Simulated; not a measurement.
Question: AlRh (CsCl type, space group No. 221) is relaxed with DFT-PBE with PAW potentials. What lattice parameters of the conventional cell result?

Answer: a = 3.001 Å.

Space group Pm-3m (CsCl type). The first step of the workflow began from a Materials Project structure, measured or hypothetical; the Crystallography Open Database copy checked does not list it. With Al and Rh taken as one species the cell has the higher symmetry Im-3m, so it may be an ordered model of a mixed-site phase. Whether it is the stable phase at ambient conditions was not checked. Symmetry was held in the PBE relaxation; whether a distortion lowers the energy is not shown. No spin polarisation was allowed.

Potentials: the later of the program's two PAW sets.
